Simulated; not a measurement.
Consider the following.

BN:
```cif
data_B4N4
_chemical_formula_sum 'N4 B4'
_space_group_name_H-M_alt 'Fm-3m'
_space_group_IT_number 225
_space_group_name_Hall '-F 4 2 3'
_cell_length_a 3.48264
_cell_length_b 3.48264
_cell_length_c 3.48264
_cell_angle_alpha 90.000
_cell_angle_beta 90.000
_cell_angle_gamma 90.000
loop_
_atom_site_label
_atom_site_type_symbol
_atom_site_symmetry_multiplicity
_atom_site_Wyckoff_symbol
_atom_site_fract_x
_atom_site_fract_y
_atom_site_fract_z
_atom_site_occupancy
N1 N 4 a 0.00000 0.00000 0.00000 1
B1 B 4 b 0.50000 0.50000 0.50000 1
```
(The calculation used a cell of 2 atoms; values per cell refer to that cell.)

This is the PBEsol-relaxed structure.

### Question
All from PBEsol (plane waves, PAW), unless another level is named. Predict the band gap.

### Answer
1.28 eV (indirect).

### Question
And the formation energy from the elements (no fitted shifts)?

### Answer
0.34 eV/atom.

### Question
What about the weight of the conduction-edge state by species (Voronoi cells)?

### Answer
B 71 %, N 29 %.

### Question
And the valence-band maximum?

### Answer
on the K–Γ line, 56 % of the way from K.

### Question
Give the weight of the valence-edge state by species (Voronoi cells).

### Answer
N 88 %, B 12 %.

The cell is a constructed one: a structure type filled with these elements; neither database checked (COD, Materials Project) lists it. It is not the phase usual at ambient conditions (space group No. 186, 194, 216). Symmetry was held in the PBEsol relaxation. At this level the phase is dynamically unstable (imaginary phonons). The references are the lowest solids computed at this level, not always the standard phases (solids in place of the gases).

Potentials: the later of the program's two PAW sets.
